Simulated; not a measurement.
According to r²SCAN in a plane-wave PAW code, Ba2HfS4 in the tetragonal phase (I4/mmm; Ba on 4e, Hf on 2a, S on 4c, S on 4e) relaxes to a = 4.946 Å, c = 15.803 Å. Hf has 6 nearest neighbours from 2.47 Å (octahedral). Its formation energy from the elements is -2.24 eV/atom, with no fitted shifts.

The Kohn–Sham gap is 1.18 eV (indirect). The valence maximum lies at X and the conduction minimum at Γ. HSE06 on the same cell gives 1.65 eV. Gap from r²SCAN with spin–orbit coupling: 1.17 eV. Electrons at the band edge weigh 0.19 along x (mₑ). The hole mass is 0.50, 0.93, 5.5 mₑ (principal values).

An equation-of-state fit gives a bulk modulus of 61.0 GPa. Bader charges are Ba +1.53, Hf +2.25, S -1.37 to -1.29 e.

The first step of the workflow began from a Materials Project structure, measured or hypothetical; the Crystallography Open Database copy checked does not list it. Its standing as an ambient phase is unchecked. The r²SCAN relaxation kept the symmetry of its start; its stability against distortions is not shown here. The run is not spin-polarised. The references are the lowest solids computed at this level, not always the standard phases. Scalar-relativistic: spin–orbit coupling is off unless named, which matters more the heavier the elements.

Potentials: the later of the program's two PAW sets.
